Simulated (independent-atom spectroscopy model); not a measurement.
Computed as the mass-weighted sum of elemental attenuation coefficients from the Elam tables. Densities come from database cells, mostly DFT-relaxed, and some compounds are hypothetical. Photon energy 122.1 keV.

Question: Which material comes closest to a target of 0.32 for narrow-beam half-value layer (mm)?
A. ThIr (14.996 g/cm³)
B. Sm₂Th₈O₁₉ (9.612 g/cm³)
C. YThRe₄ (15.197 g/cm³)
D. Th₂S₅ (6.902 g/cm³)
E. Th₂Co₇ (10.981 g/cm³)
F. AcPr₃ (6.964 g/cm³)

Answer: D. The values are ThIr 0.130; YThRe₄ 0.159; Sm₂Th₈O₁₉ 0.217; Th₂Co₇ 0.275; Th₂S₅ 0.325; AcPr₃ 0.413.
